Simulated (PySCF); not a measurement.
A molecule has these computed properties:

| Quantity | Result |
|---|---|
| highest occupied level (PBE/def2-TZVP, PySCF; gas phase, geometry r2SCAN-D4/def2-SVP) | -6.22 eV |
| orbital gap (r2SCAN/def2-TZVP, PySCF; gas phase, geometry r2SCAN-D4/def2-SVP) | 5.99 eV |
| highest occupied level (r2SCAN/def2-TZVP, PySCF; gas phase, geometry r2SCAN-D4/def2-SVP) | -6.45 eV |
| dipole moment (r2SCAN/def2-TZVP, PySCF; gas phase, geometry r2SCAN-D4/def2-SVP) | 1.05 D |
| mean static polarisability (r2SCAN/def2-TZVP, PySCF; gas phase, geometry r2SCAN-D4/def2-SVP) | 86.0 bohr³ |
| orbital gap (PBE/def2-TZVP, PySCF; gas phase, geometry r2SCAN-D4/def2-SVP) | 5.43 eV |
| mean static polarisability (PBE/def2-TZVP, PySCF; gas phase, geometry r2SCAN-D4/def2-SVP) | 88.1 bohr³ |
| dipole moment (PBE/def2-TZVP, PySCF; gas phase, geometry r2SCAN-D4/def2-SVP) | 1.02 D |

To which candidate do these values belong?
A. BrClF2Ge (SMILES [F][Ge]([F])([Cl])[Br])
B. HBr2ClGe (SMILES [Cl][GeH]([Br])[Br])
C. C2H8GeOSi (SMILES C[Si@H]1O[CH2][GeH2]1)
D. CH3Cl2NSi2 (SMILES Cl[Si]1(Cl)N=C[SiH2]1)

C, C2H8GeOSi (SMILES C[Si@H]1O[CH2][GeH2]1). The others differ: CH3Cl2NSi2 (SMILES Cl[Si]1(Cl)N=C[SiH2]1) has dipole moment 2.65 D (PBE/def2-TZVP, PySCF; gas phase, geometry B3LYP-D3(BJ)/def2-SVP) and orbital gap 3.21 eV (PBE/def2-TZVP, PySCF; gas phase, geometry B3LYP-D3(BJ)/def2-SVP); BrClF2Ge (SMILES [F][Ge]([F])([Cl])[Br]) has mean static polarisability 58.6 bohr³ (PBE/def2-TZVP, PySCF; gas phase, geometry TPSSh-D3(BJ)/def2-SVP) and dipole moment 1.40 D (PBE/def2-TZVP, PySCF; gas phase, geometry TPSSh-D3(BJ)/def2-SVP); HBr2ClGe (SMILES [Cl][GeH]([Br])[Br]) has orbital gap 4.43 eV (PBE/def2-TZVP, PySCF; gas phase, geometry B3LYP-D3(BJ)/def2-SVP) and dipole moment 1.22 D (PBE/def2-TZVP, PySCF; gas phase, geometry B3LYP-D3(BJ)/def2-SVP).
